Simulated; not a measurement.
## LuC in the WC-type structure

Level of theory: DFT, r²SCAN, scalar-relativistic, no spin polarisation; plane waves to 500 eV with PAW datasets, 12×12×12 k-mesh, Gaussian smearing of 0.05 eV. The datasets are the program's generated set soft_2.

```xyz
2
Lattice="3.5093 0.0000 0.0000 -1.7546 3.0391 0.0000 0.0000 0.0000 2.8600" Properties=species:S:1:pos:R:3 pbc="T T T"
Lu    0.0000    0.0000    0.0000
C     1.7546    1.0130    1.4300
```

This is a trial structure made by placing the elements on a prototype's sites, so it needn't be the stable form.

The cell has space group P-6m2 (read at 0.01 Å). In it the stress is -0.14, -0.14, -0.17, 0.00, 0.00, 0.00 GPa and the largest force component 0.000 eV/Å. Each change below starts from this cell, without further relaxation. Stress is in GPa, positive in compression, in the order xx, yy, zz, yz, xz, xy; energies are counted from the cell above and are free energies with the smearing's entropy, which match forces and stress in a metal.

Task: One atom was moved along a Cartesian axis, and these forces appeared. Which atom, and about how far?
```tsv
atom	Fx (eV/Å)	Fy	Fz
Lu1	0.000	-0.534	0.000
C2	0.000	0.534	0.000
```

Result: Atom 1 (Lu) is moved by 0.20 Å along y; the energy changes by 43.0 meV per cell. Moving the other atom the opposite way is the same thing.

Task: What stress follows from an engineering strain of 3 % in yz, atoms carried along?

Result: -0.13, -0.05, 0.05, -0.65, 0.00, 0.00 GPa; the energy changes by 1.9 meV per cell.
```tsv
atom	Fx (eV/Å)	Fy	Fz
Lu1	0.000	0.020	0.000
C2	0.000	-0.020	0.000
```
The change of the stress over the strain gives a clamped-atom stiffness of about 22 GPa for this component.
In a harmonic crystal the energy would rise by V(½Cε² − σ₀ε), with σ₀ the stress of the unstrained cell, = 1.9 meV, which matches.

Task: All atoms and the cell are disturbed at random:
```xyz
2
Lattice="3.5298 0.0023 -0.0605 -1.7629 2.9863 0.0243 -0.0493 -0.0056 2.8490" Properties=species:S:1:pos:R:3 pbc="T T T"
Lu   -0.0003    0.0335   -0.0028
C     1.7412    0.9606    1.3951
```
Give the energy change, the stress and the forces.

Result: 9.5 meV per cell; stress 0.92, 2.45, 2.87, -0.01, 1.29, -0.12 GPa.
```
atom  Fx (eV/Å)      Fy      Fz
 Lu1      0.005  -0.111   0.019
  C2     -0.005   0.111  -0.019
```

For elements this heavy, spin–orbit coupling would shift levels and gaps; it isn't included here. The cell is a metal with an odd number of electrons, and spin polarisation wasn't tried.

Run times: 4 timed runs behind this (r2SCAN single point; inputs of 2 atoms) took 54 s to 1.9 min of wall time each, on 2 threads of Arm Neoverse N1. Launch command: `dft run input.yaml --threads 2 --pin off --max-ram 2662MiB --backend cpu --events-out ev --progress --plain --runs-dir out`. The hosts were shared, and the program was a development build.
